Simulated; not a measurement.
La4S7

Computed with an electronic-structure code (plane waves, PAW, 500 eV cutoff): r²SCAN, scalar-relativistic, no spin polarisation, Γ-centred 6×6×6 mesh, 0.05 eV Gaussian smearing; PAW files: the program's generated set soft_2.

```
La S
1.0
    -2.87424    2.87424    8.14995
     2.87424   -2.87424    8.14995
     2.87424    2.87424   -8.14995
La S
4 7
Direct
  0.10894 0.61866 0.00000
  0.61866 0.10894 0.00000
  0.38134 0.38134 0.49028
  0.89106 0.89106 0.50972
  0.43930 0.92277 0.00000
  0.92277 0.43930 0.00000
  0.07723 0.07723 0.51653
  0.56070 0.56070 0.48347
  0.50000 0.00000 0.50000
  0.00000 0.50000 0.50000
  0.00000 0.00000 0.00000
```

The chain of runs began from a structure of the Materials Project database, expanded in volume; all values here are this work's own. Such entries can be computed or ordered models and not known phases.

The cell above was scaled in volume, and shape and atoms were relaxed at each volume within its symmetry. Energies are counted from the cell above.

The cell is relaxed to zero pressure at this level.

```json
{"V (Å³/atom)": "23.50", "ΔE (meV/atom)": "?", "P (GPa)": "?"}
{"V (Å³/atom)": "23.99", "ΔE (meV/atom)": "2.5", "P (GPa)": "1.7"}
{"V (Å³/atom)": "24.48", "ΔE (meV/atom)": "0.0", "P (GPa)": "0.0"}
{"V (Å³/atom)": "24.97", "ΔE (meV/atom)": "2.3", "P (GPa)": "-1.5"}
{"V (Å³/atom)": "25.46", "ΔE (meV/atom)": "9.0", "P (GPa)": "-2.8"}
{"V (Å³/atom)": "26.20", "ΔE (meV/atom)": "26.2", "P (GPa)": "-4.6"}
```

Question: Fill in the withheld row.

Answer: ΔE (meV/atom): 10.3, P (GPa): 3.5.

Question: What do the points give for the equilibrium volume, the bulk modulus and its pressure derivative (third-order Birch–Murnaghan)?

Answer: V0 = 24.48 Å³/atom, B0 = 79 GPa, B0′ = 4.1.

B0·V0 = 78.5 GPa × 24.48 Å³ = 12.00 eV/atom sets the scale: near the minimum ΔE ≈ ½ B0 V0 x², with x = V/V0 − 1, and a pressure of 0.8 GPa squeezes the volume by about 1 %. At the ends of the curve: x = −4.0 % predicts 9.6 meV/atom and the run gives 10.3; x = +7.0 % predicts 29.4 meV/atom and the run gives 26.2. Compression costs more and expansion less than the parabola says, since the crystal stiffens as it shrinks; B0′ measures that.

These numbers lack spin–orbit coupling. The run is a metal.

Wall time of the runs with 11 atoms in the input, where recorded: r2SCAN fixed-volume relaxation (5 runs), 1.7 to 2.7 min each; r2SCAN single point, 3 min. They ran on 4 threads of Arm Neoverse V1. Launch command: `dft run input.yaml --threads 4 --pin off --max-ram 8192MiB --backend cpu --events-out ev --progress --plain --runs-dir out`. The times give a sense of scale, and aren't a controlled comparison. The hosts were shared with other jobs. The program was a development build.
